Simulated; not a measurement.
NbN:
```
NbN
1.0
    2.93425     0.00000     0.00000
   -1.46713     2.54114     0.00000
    0.00000     0.00000     5.86111
Nb N
2 2
Direct
  0.00000   0.00000   0.50000
  0.00000   0.00000   0.00000
  0.66667   0.33333   0.25000
  0.33333   0.66667   0.75000
```

Relaxed with PBE. Special points in fractions of this cell's reciprocal vectors: Γ (0.000, 0.000, 0.000); M (0.500, 0.000, 0.000); K (0.333, 0.333, 0.000); A (0.000, 0.000, 0.500); L (0.500, 0.000, 0.500); H (0.333, 0.333, 0.500).

**Question.** List the band energies nearest the Fermi level at these points for the unnamed program at the PBE level (PAW).

**Answer.** In eV from the Fermi level; about four levels below and three above (degenerate sets whole), none deeper than 8.9 eV; points with the same levels are listed once.

```tsv
k	below	above
Γ	-1.63 -1.63 -0.35 -0.35	0.32 0.32 2.40
M	-3.45 -3.40 -2.34 -1.72	2.35 3.51 3.86
K	-6.22 -5.35 -5.35 -3.12	0.28 0.28 0.88 0.88
A	-3.58 -3.58 -3.58 -3.58 -0.48 -0.48	0.78 0.78 0.78 0.78
L	-3.97 -3.97 -1.86 -1.86	3.60 3.60 3.96 3.96
H	-4.71 -4.71 -0.29 -0.29	2.55 2.55 2.64 2.64
```

Space group P6_3/mmc (NiAs type). The first step of the workflow began from a Materials Project structure, measured or hypothetical; the Crystallography Open Database files this formula in space group No. 194, but the cells were not matched. It is not the phase usual at ambient conditions (space group No. 225). The cell was relaxed with PBE under the symmetry of its start; whether a distortion lowers the energy is not shown. The run is not spin-polarised. Spin–orbit coupling is left out wherever it is not named.

Potentials: the later of the program's two PAW sets.
